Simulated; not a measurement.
Given:

Ti2InN:
Space group P6₃/mmc (No. 194); a = b = 3.0534 Å, c = 13.8859 Å, α = β = 90.00°, γ = 120.00°

| atom | site | symmetry | x | y | z |
|---|---|---|---|---|---|
| Ti | 4f | 3m. | 0.6667 | 0.3333 | 0.0792 |
| In | 2c | -6m2 | 0.3333 | 0.6667 | 0.2500 |
| N | 2a | -3m. | 0.0000 | 0.0000 | 0.0000 |

This is the PBEsol-relaxed structure.

Task: All from PBEsol in a plane-wave PAW code, unless another level is named. Estimate the electronic character.

Result: metallic (no gap).

Task: Give the density of states at the Fermi level.

Result: 0.55 states/eV per atom (mean over ±0.08 eV).

Task: What about the formation energy from the elements (no fitted shifts)?

Result: -1.21 eV/atom.

Task: And the gap with spin–orbit coupling?

Result: none (metallic).

Space group P6_3/mmc. The workflow started from a Materials Project entry (that database holds measured and hypothetical structures alike); the Crystallography Open Database copy checked does not list it. Whether it is the stable phase at ambient conditions was not checked. The PBEsol relaxation kept the symmetry of its start; whether a distortion lowers the energy is not shown. No spin polarisation was allowed. The references are the lowest solids computed at this level, not always the standard phases (solids in place of the gases). Spin–orbit coupling is left out wherever it is not named.

Potentials: the later of the program's two PAW sets.
